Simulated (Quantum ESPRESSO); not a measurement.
BaTiO$_{3}$ (changed cell): field gradients at the nuclei

```
BaTiO3
1.0
    4.04776     0.00000     0.00000
    0.00000     4.04776     0.00000
    0.00000     0.00000     3.92753
Ba Ti O
1 1 3
Direct
  0.50000   0.50000   0.50000
  0.00000   0.00000   0.00000
  0.50000   0.00000   0.00000
  0.00000   0.50000   0.00000
  0.00000   0.00000   0.50000
```
The cell was made here from a computed Materials Project entry: strained by -2 % along the cube axis and by +1 % across it, atoms relaxed (PBE without dispersion, pw.x of a modified build of Quantum ESPRESSO, symmetry kept). The parent is BaTiO3 in Pm-3m. Stability against distortions was not tested. The run has no spin polarisation.

Computed: field gradients by the PAW reconstruction of the field gradient on a scalar-relativistic PBE ground state (Quantum ESPRESSO, JTH datasets), 22.5 Ha, k-mesh 6×6×6 through Γ.

| site | site symmetry | Vzz (a.u.) | η_Q | ∣C_Q∣ (MHz) |
|---|---|---|---|---|
| Ba (atom 1) | 4/mmm | -0.028 | 0.00 | 1.63 (¹³⁷Ba) |
| Ti (atom 2) | 4/mmm | -0.305 | 0.00 | 21.6 (⁴⁷Ti) |
| O1 (atoms 3, 4) | mmm | 0.306 | 0.33 | 1.84 (¹⁷O) |
| O2 (atom 5) | 4/mmm | 0.162 | 0.00 | 0.97 (¹⁷O) |

Quadrupole moments taken as inputs (sizes, barn, from the tables of PySCF and pymatgen): ¹³⁷Ba 0.245, ⁴⁷Ti 0.302, ¹⁷O 0.0256.

Convention: |Vzz| is the largest principal value, η_Q = (Vxx − Vyy)/Vzz, |C_Q| = |eQVzz/h|. Cores are frozen. Against all-electron runs on small test molecules, this scheme's |Vzz| missed by −2 to +6 % on O. Ba, Ti had no test against all-electron runs. Spin–orbit coupling is left out, a limit on Ba.
